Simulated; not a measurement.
Ru:
```yaml
crystal:
  lattice:
    - [2.69050, 0.00000, 0.00000]
    - [-1.34525, 2.33004, 0.00000]
    - [0.00000, 0.00000, 4.25101]
  atoms:
    - { symbol: Ru, position: [0.66667, 0.33333, 0.75000] }
    - { symbol: Ru, position: [0.33333, 0.66667, 0.25000] }
```

Relaxed with PBEsol. Special points in fractions of this cell's reciprocal vectors: Γ (0.000, 0.000, 0.000); M (0.500, 0.000, 0.000); K (0.333, 0.333, 0.000); A (0.000, 0.000, 0.500); L (0.500, 0.000, 0.500); H (0.333, 0.333, 0.500).

### Question
List the band energies nearest the Fermi level at these points for plane-wave PAW PBEsol.

### Answer
In eV from the Fermi level; about four levels below and three above (degenerate sets whole), none deeper than 8.9 eV; … stands for higher levels left out (at A, all those above the Fermi level, so the nearest one there isn't listed); points with the same levels are listed once.

```csv
k,below,above
Γ,-2.00 -2.00 -1.46 -1.46,1.21 1.21 …
M,-3.15 -2.15 -1.89 -1.58,1.45 1.89 1.98
K,-3.92 -2.95 -2.95 -1.13,1.03 1.03 1.49
A,-2.88 -2.88 -2.88 -2.88 -2.81 -2.81,…
L,-4.69 -4.69 -1.12 -1.12,0.42 0.42 1.72 1.72
H,-2.82 -2.82 -1.25 -1.25,1.25 1.25 …
```

Space group P6_3/mmc (hcp (Mg type)). The PBEsol relaxation kept the symmetry of its start. The run is not spin-polarised. Scalar-relativistic: spin–orbit coupling is off unless named, which matters more the heavier the elements.

Potentials: the earlier of the program's two PAW sets. The files were generated under PBE; for other functionals the program regenerates the frozen cores, and for LDA and PBEsol the local potential too.
